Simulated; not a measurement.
The relaxed structure here is a generated cell of NbN: the first start was made by placing the elements on the sites of a structure type, and the end was not matched to a known phase here, so it may be hypothetical. Known forms of NbN include space group No. 225.

One stationary structure of NbN. Space group P4₂/mmc (No. 131). These are PBE (plane waves to 420 eV, PAW, scalar-relativistic) values and carry that method's errors.

```xyz
4
Lattice="3.0643 0.0000 0.0000 0.0000 3.0643 0.0000 0.0000 0.0000 5.7130" Properties=species:S:1:pos:R:3 pbc="T T T"
N      0.0000     1.5322     0.0000
N      1.5322     0.0000     2.8565
Nb     0.0000     0.0000     1.4282
Nb     0.0000     0.0000     4.2847
```

- Volume per atom = 13.41 Å³
- Density = 6.62 g/cm³
- Band gap = zero (metallic)
- Density of states at the Fermi level = about 0.52 states/eV/atom (0.05 eV Fermi–Dirac broadening, 15×15×8 k-mesh)
- Shortest distances = N–Nb 2.09 Å; Nb–Nb 2.86 Å; N–N 3.06 Å
- k-mesh = 15×15×8

Band energies at high-symmetry points (eV from the Fermi level; labels of this space group; no spin-orbit coupling), from −5 eV up to 1.8 eV:

| point | energies |
|---|---|
| Γ | -3.55 -2.55 -2.11 -2.11 1.09 |
| X | -3.02 -1.77 0.77 |
| M | -4.69 -4.69 -3.70 -3.44 -2.38 -0.90 -0.90 |
| Z | -2.97 -2.97 -2.32 -2.32 1.28 1.28 |
| R | -4.53 -2.96 -1.70 0.38 0.95 1.68 |
| A | -0.09 -0.09 0.74 0.74 |

No spin polarisation in the result.

The run could not lose the symmetry of its start, so the end can be a saddle point.

All atoms sit on sites fixed by symmetry, so only the cell could relax.
